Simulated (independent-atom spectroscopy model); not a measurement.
# Angle-resolved photoemission from 1.9 nm MoS₂ on SiC

Calculated: angle-resolved photoelectron peak ratio of a uniform film on a substrate, with effective attenuation lengths from TPP-2M inelastic mean free paths (nominal band gaps) corrected for elastic scattering by the single-scattering albedo, Dirac-Hartree-Slater cross sections, magic-angle geometry in the dipole approximation. Angles are from the surface normal. Film MoS₂ (4.91 g/cm³) on SiC (3.21 g/cm³), photon energy 5414.7 eV, peaks Mo 2p3/2 (film) and Si 1s (substrate).

Attenuation lengths: 4.15 nm for the film peak in the film, 5.00 nm for the substrate peak in the film and 5.94 nm in the substrate.

The ratio is R = R∞·[1 − exp(−d/(L_f cos θ))]/exp(−d/(L_s cos θ)), with L_f and L_s the first two lengths and R∞ = 0.8741 the ratio of the bulk signals, which holds the third.

```
emission angle (°)  film/substrate ratio
                 0                 0.469
                10                 0.478
                20                 0.505
                30                 0.556
                40                 0.646
                45                 0.713
                50                 0.804
                55                 0.932
```
